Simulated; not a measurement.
Input for the program (plane-wave DFT, PAW):

```yaml
crystal:
  lattice:
    - [3.5509298833, 0.0, 0.0]
    - [0.0, 3.5509298833, 0.0]
    - [0.0, 0.0, 4.56028125]
  atoms:
    - { symbol: Tl, position: [0.0, 0.0, 0.0] }
    - { symbol: Sn, position: [0.5, 0.5, 0.5] }
basis:
  ecutwfc: 420
kpoints:
  mp_grid: { grid: [12, 12, 10] }
hamiltonian:
  xc: pbesol
scf:
  occupations: { method: gaussian, width: 0.1 }
output:
  forces: true
  stress: true
  eigenvalues: true
```

Launched with
```bash
dft run input.yaml --threads 1 --pin off --max-ram 1331MiB --backend cpu --events-out ev --progress --plain --runs-dir out
```

Method: DFT PBEsol, scalar-relativistic, plane waves, PAW.

From the run's log, abridged:

```
Pseudopotentials: kind: paw
Pseudopotential: Tl, paw, valence charge 13, recommended cutoff 420 eV (normal)
Pseudopotential: Sn, paw, valence charge 14, recommended cutoff 420 eV (normal)
Functional definition: PBEsol
Crystal: 2 atoms, lattice volume = 57.501 Å³
Basis set: ecut = 420 eV, 1155 PW (Γ), exchange–correlation on 48×48×64 points (8 copies of the dense FFT grid, shifted against one another)
Bands: 18, of which v1, the nominal top of the filled ones, is band 14 counted from 1 (13 counted from 0)
Symmetry: 16 space group operations
Space group: P4/mmm (ITA 123), of the structure as read, at distance tolerance 3.9e-5 Å
k-points: 168 of 1440
Initial density: superposition of atomic densities (neutral atoms: chi_scale 0, normalization atom), corrected by the library's trained network
Initial wavefunctions: pseudopotential atomic-orbital guess
Functional: x = pbesol(κ = 0.804, μ = 0.12345679), c = pbesol(β = 0.046)
SCF iter   1: F=—  HF=-17245.361250 eV  |F-HF|=—  |Δ(HF+E_count)|=         —  Δρ=2.59e-3  dr2=3.19e-3  ethr=1.77e-3  ⟨swp⟩=5.9  Hψ=15220  notcnv=0
SCF iter   2: F=—  HF=-17245.358129 eV  |F-HF|=—  |Δ(HF+E_count)|=   3.12e-3  Δρ=1.18e-3  dr2=7.41e-4  ethr=1.18e-5  ⟨swp⟩=2.1  Hψ=5502  notcnv=0
SCF iter   3: F=—  HF=-17245.357865 eV  |F-HF|=—  |Δ(HF+E_count)|=   2.64e-4  Δρ=2.33e-4  dr2=3.88e-5  ethr=2.74e-6  ⟨swp⟩=2.1  Hψ=5120  notcnv=0
SCF iter   4: F=—  HF=-17245.357861 eV  |F-HF|=—  |Δ(HF+E_count)|=   3.58e-6  Δρ=1.25e-4  dr2=1.05e-5  ethr=1.44e-7  ⟨swp⟩=2.1  Hψ=5158  notcnv=0
SCF iter   5: F=—  HF=-17245.357858 eV  |F-HF|=—  |Δ(HF+E_count)|=   3.28e-6  Δρ=3.56e-5  dr2=9.39e-7  ethr=3.88e-8  ⟨swp⟩=2.1  Hψ=4895  notcnv=0
SCF iter   6: F=-17245.357858 eV  HF=-17245.357858 eV  |F-HF|=3.59e-8  |Δ(HF+E_count)|=   3.08e-7  Δρ=9.74e-6  dr2=4.01e-8  ethr=3.70e-10  ⟨swp⟩=4.6  Hψ=14370  notcnv=0
SCF 1 converged in 6 iterations: F = -17245.357858 eV  dr2 = 4.01e-8
SCF converged after 6 iterations
Free energy (F): -17245.357858 eV
Harris-Foulkes:  -17245.357858 eV  (|F-HF|=3.59e-8)
Internal energy: -17245.351781 eV  (E = F + TS)
E sigma→0 (E₀):  -17245.354819 eV
Entropy (-TS):   -0.006077 eV (-3.038 meV/atom)
Fermi energy:    9.970015 eV
--- Per-component energies (eV) ---
  E_band       = -87.444092
  E_kinetic    = 519.262917
  E_local      = -1746.251395  (includes V_loc(G=0)·N_el)
  E_nonlocal   = 288.070101
  E_hartree    = 857.803771
  E_xc         = -608.256728
  E_vxc        = -239.199677  (∫ρ·V_xc dr)
  E_paw        = -14080.445542  (= ΣΔE_a)
  E_vpaw       = -624.928715  (= ΣTr[D̂ρ^β])
  E_aug_tail   = 0.000033  (compensation charges beyond the density's cutoff)
  E_ewald      = -2475.858042
  E_core_change = 0.323105  (= ΣΔE_core)
  E_smearing   = -0.006077  (= −TS)
--- Forces (eV/Å), atoms counted from 1 ---
  atom   1  Tl     0.00000000     0.00000000     0.00000000
  atom   2  Sn     0.00000000     0.00000000     0.00000000
--- Stress (GPa, compression-positive) ---
       -2.160778       0.000000       0.000000
        0.000000      -2.160778       0.000000
        0.000000       0.000000      -1.007202
  P = ⅓ Tr σ = -1.7763 GPa (-17.763 kbar)
--- Band table (eV; the first three rows and the last of 168) ---
  k-point 0: bands = ["-11.4667", "-11.4341", "-11.3966", "-11.3966", "-11.3746", "-1.5610", "-1.4114", "-1.1860", "-1.1860", "-1.1160", "-0.3690", "6.6143", "7.9757", "12.0670", "12.0670", "15.5194", "16.3494", "18.7068"]
  k-point 1: bands = ["-11.4667", "-11.4334", "-11.3966", "-11.3966", "-11.3746", "-1.5609", "-1.4062", "-1.1888", "-1.1888", "-1.1161", "-0.2932", "5.7691", "8.8967", "12.1586", "12.1586", "15.6304", "16.3754", "18.3060"]
  k-point 2: bands = ["-11.4665", "-11.4315", "-11.3968", "-11.3968", "-11.3745", "-1.5606", "-1.3939", "-1.1959", "-1.1959", "-1.1163", "-0.0641", "4.5795", "10.2941", "12.4275", "12.4275", "15.9700", "16.4492", "17.4397"]
  k-point 167: bands = ["-11.4325", "-11.4247", "-11.4247", "-11.3783", "-11.3313", "-1.4912", "-1.4038", "-1.4038", "-1.1138", "-0.9488", "5.0893", "6.2031", "8.9509", "8.9509", "9.8576", "9.8576", "10.4199", "10.7274"]
```

Self-consistency was reached.

Spin–orbit coupling is left out, which can shift energies with elements as heavy as these.

Time and hardware: the PBEsol single point behind this (2 atoms in its input) took 17 s on one thread (processor not recorded). The program was a development build.
